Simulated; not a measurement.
CaTiO3, first-principles data

CaTiO$_{3}$:
```yaml
crystal:
  lattice:
    - [2.73223, 1.57745, 4.43353]
    - [-2.73223, 1.57745, 4.43353]
    - [0.00000, -3.15491, 4.43353]
  atoms:
    - { symbol: Ca, position: [0.25000, 0.25000, 0.25000] }
    - { symbol: Ca, position: [0.75000, 0.75000, 0.75000] }
    - { symbol: Ti, position: [0.00000, 0.00000, 0.00000] }
    - { symbol: Ti, position: [0.50000, 0.50000, 0.50000] }
    - { symbol: O, position: [0.82009, 0.67991, 0.25000] }
    - { symbol: O, position: [0.25000, 0.82009, 0.67991] }
    - { symbol: O, position: [0.67991, 0.25000, 0.82009] }
    - { symbol: O, position: [0.17991, 0.32009, 0.75000] }
    - { symbol: O, position: [0.75000, 0.17991, 0.32009] }
    - { symbol: O, position: [0.32009, 0.75000, 0.17991] }
```

Space group R-3c (No. 167); conventional cell a = b = 5.4645 Å, c = 13.3006 Å, α = β = 90.00°, γ = 120.00°.

Method: plane-wave PAW PBE. Geometry: relaxed at this level of theory. Other levels are named where they apply.

### Cell and energy

| Item | Value |
|---|---|
| Volume per atom | 11.47 Å³ |
| Density | 3.94 g/cm³ |
| Formation energy from the elements (no fitted shifts) | -3.11 eV/atom |

### Electronic structure

| Property | Value |
|---|---|
| Band gap | 2.34 eV (direct) |
| Valence-band maximum | at Γ |
| Conduction-band minimum | at Γ |
| Electron effective mass, band 1 of 2 at the edge | 1.1 along x, 0.61 along z (mₑ) |
| Electron effective mass, band 2 of 2 at the edge | 0.69 along x, 0.61 along z (mₑ) |
| Hole effective mass | 0.42, 0.97, 0.97 mₑ (principal values) |

### Magnetism

| Quantity | Value |
|---|---|
| Magnetic order | non-magnetic (starting moments vanished) |

### Mechanics

| Quantity | Value |
|---|---|
| Bulk modulus (Birch–Murnaghan fit) | 173 GPa |
| Pressure derivative B′ | 4.2 |

The start of the workflow was typed in or built on a structure type; neither database checked (COD, Materials Project) lists it. COD files the formula under space group No. 11, 62, 65, 140, 221. Its standing as an ambient phase is unchecked. The PBE relaxation kept the symmetry of its start; whether a distortion lowers the energy is not shown. The workflow began spin-polarised and lost its moments. The references are the lowest solids computed at this level, not always the standard phases (solids in place of the gases).

Potentials: the earlier of the program's two PAW sets.
